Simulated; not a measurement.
Crystals of one structure type (chalcopyrite) and one family of elements, relaxed and computed with DFT-PBEsol with PAW potentials.

```tsv
crystal	gap (eV)	electron conductivity mass (mₑ)
ZnSnP2	0.80	0.067
ZnGeP2	1.07	?
ZnSiP2	1.16	0.34
CdSiP2	1.24	0.34
```

Fit a straight line to ln m* against ln E_g and predict the withheld value.

Least squares on the 3 shown rows: ln m* = 3.93 × ln E_g + (-1.804), with a scatter of 11 %. For ZnGeP2 this gives 0.21. The run itself gave 0.35, outside the scatter and close to the 0.34 of the two silicon compounds. The steep slope comes from ZnSnP2 alone, whose conduction-band edge is a light, s-like one at Γ. The other three have a heavy band edge of another character, so one power law in the gap doesn't hold across both kinds.

All cells were relaxed under the symmetry of their starts (and spin orders); stability against distortions was not tested throughout. Spin–orbit coupling is left out wherever it is not named.

Potentials: the later of the program's two PAW sets.
